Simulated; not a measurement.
A short materials screen. Relaxing one composition in several structure types shows which are competitive, which pressure would favour, and how volume and gap change with structure.

WC, P-6m2 hP2 serves as the reference. The reference is the lowest phase computed, which need not be the stable form in nature.

Where the numbers come from: energy: PBE, total energy at 0 K with the change to a 700 eV cutoff added (comparable within one formula alone); volume per atom: PBE, relaxed cell; gap: PBE; bulk modulus: PBE, equation-of-state fit.

Started from generated or typed cells, with no claim that the phase is known: WC, FeB type, Pnma; WC, rock salt; WC, NbAs type, I4₁md; WC, CrB type, Cmcm; WC, NiAs type. Runs started from generated or typed cells of the structure named: WC, P-6m2 hP2. No gap (0.00) means none at this level, which can close a small real gap. Spin–orbit coupling is left out unless named.

Working rules: ΔE = E − E_ref; ΔV = V − V_ref; temperature scale ΔE/k_B = 11.605 K/meV × ΔE.

| crystal | E (eV/atom) | V (Å³/atom) | gap (eV) | B₀ (GPa) | ΔE (meV/atom) | ΔV (Å³/atom) | ΔE/k_B (K) |
|---|---|---|---|---|---|---|---|
| WC, FeB type, Pnma | −5317.385 | 11.03 | 0.00 | 250 | 647.0 | 0.51 | 7500 |
| WC, rock salt | −5317.584 | 10.50 | 0.00 | 365 | 448.0 | −0.02 | 5200 |
| WC, NbAs type, I4₁md | −5318.020 | 10.52 | 0.00 | 387 | 12.0 | 0.00 | 140 |
| WC, P-6m2 hP2, reference | −5318.032 | 10.52 | 0.00 | 381 | 0.0 | 0.00 | 0 |
| WC, CrB type, Cmcm | −5317.391 | 10.47 | 0.00 | 307 | 641.0 | −0.05 | 7400 |
| WC, NiAs type | −5317.827 | 10.60 | 0.00 | 371 | 297.2 | 0.08 | 3400 |

Problem. A slip was made in one value of «ΔE (meV/atom)» and carried on. Locate it and redo the row.

Solution. The row of WC, NiAs type shows 297.2. From its own inputs, ΔE = 1000 × (−5317.827 − (−5318.032)) = 205.0 meV/atom. Carried on: ΔE/k_B: 11.605 × 205.0 = 2400 K. The other rows agree with the rules.

With the correction: In order of ΔE, lowest first: WC, P-6m2 hP2 (0.0 ± 5.0), WC, NbAs type, I4₁md (12.0 ± 5.0), WC, NiAs type (205.0 ± 5.0), WC, rock salt (448.0 ± 5.0), WC, CrB type, Cmcm (641.0 ± 5.0) ≈ WC, FeB type, Pnma (647.0 ± 5.0). The ± follows from allowances picked for this note (energy 0.004 eV/atom, 3 meV/atom on the figure itself), carried to first order and added in quadrature, each row's own inputs moving alone; ≈ joins neighbours closer than their two ± added in quadrature.

Vibrational free energy is left out, and phases that were not computed could lie lower. Rows are a sample of the computed phases of this formula. Limits of the draw: a spread of over 30 meV/atom, none over 0.9 eV/atom above the reference, within 8 meV/atom of the lowest or within 3 meV/atom of a neighbour. As a rule kept out of such tables: 4f compounds, open-shell compounds run without a Hubbard term, cells found unstable in the tests at hand, cells close to a higher symmetry, and runs set to a pressure or over 12 % in volume from the crystal's fullest run.
